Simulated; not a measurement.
# Computed properties of BaZrO$_{3}$

BaZrO$_{3}$:
```
CELL_PARAMETERS angstrom
     -2.97274     2.97274     4.20599
      2.97274    -2.97274     4.20599
      2.97274     2.97274    -4.20599
ATOMIC_POSITIONS crystal
  Ba 0.75000 0.25000 0.50000
  Ba 0.25000 0.75000 0.50000
  Zr 0.00000 0.00000 0.00000
  Zr 0.50000 0.50000 0.00000
  O  0.75000 0.75000 0.00000
  O  0.25000 0.25000 0.00000
  O  0.24285 0.74285 0.98571
  O  0.75715 0.25715 0.01429
  O  0.74285 0.75715 0.50000
  O  0.25715 0.24285 0.50000
```

Space group I4/mcm (No. 140), nearly cubic perovskite; conventional cell a = 5.945 Å, b = 5.945 Å, c = 8.412 Å, α = 90.00°, β = 90.00°, γ = 90.00°.

Method: the unnamed program at the r²SCAN level (PAW). Geometry: relaxed at this level of theory. Other levels are named where they apply.

Cell and energy:

```yaml
volume_per_atom: 14.87 Å³
density: 6.18 g/cm³
Formation energy from the elements (no fitted shifts): -3.57 eV/atom
```

Electronic structure:

```yaml
band_gap: 3.74 eV (direct)
valence_band_maximum: at Γ
conduction_band_minimum: at Γ
Electron effective mass, band 1 of 2 at the edge: 0.72 along x, 0.37 along z (mₑ)
Electron effective mass, band 2 of 2 at the edge: 0.59 along x, 0.37 along z (mₑ)
Electron effective mass with spin–orbit coupling, band 1 of 2 at the edge: 0.65 along x, 0.37 along z (mₑ)
Electron effective mass with spin–orbit coupling, band 2 of 2 at the edge: 0.44 along x, 0.83 along z (mₑ)
Hole effective mass, band 1 of 2 at the edge: 3.0 along x, 0.88 along z (mₑ)
Hole effective mass, band 2 of 2 at the edge: 1.2 along x, 0.88 along z (mₑ)
Hole effective mass with spin–orbit coupling, band 1 of 2 at the edge: 1.7 along x, 0.88 along z (mₑ)
Hole effective mass with spin–orbit coupling, band 2 of 2 at the edge: 1.3 along x, 1.5 along z (mₑ)
HSE06 gap on the r²SCAN cell: 4.70 eV
Gap with spin–orbit coupling: 3.71 eV
```

Mechanics:

```yaml
Bulk modulus (Birch–Murnaghan fit): 159 GPa
Pressure derivative B′: 3.9
```

Dielectric response:

```yaml
Electronic dielectric constant ε∞ (DFPT): 4.48 (xx = yy), 4.49 (zz)
Static dielectric constant ε0 (ions relaxed, cell fixed): 53.1 (xx = yy), 52.8 (zz)
Born charges (a third of the trace): Ba +2.71, Zr +6.01, O -2.91 e
```

Phonons:

```yaml
Highest zone-centre frequency (without LO–TO term): 99.1 meV
zone_centre_stability: no imaginary mode at Γ
```

Charges:

```yaml
bader_charges: Ba +1.58, Zr +2.64, O -1.41 e
```

The cell lies within 0.15 Å of space group Pm-3m (cubic perovskite), so the lower symmetry may be a remainder of the relaxation. Symmetry was held in the r²SCAN relaxation. The run is not spin-polarised. The references are the lowest solids computed at this level, not always the standard phases (solids in place of the gases). Spin–orbit coupling is left out wherever it is not named.

Potentials: the later of the program's two PAW sets.
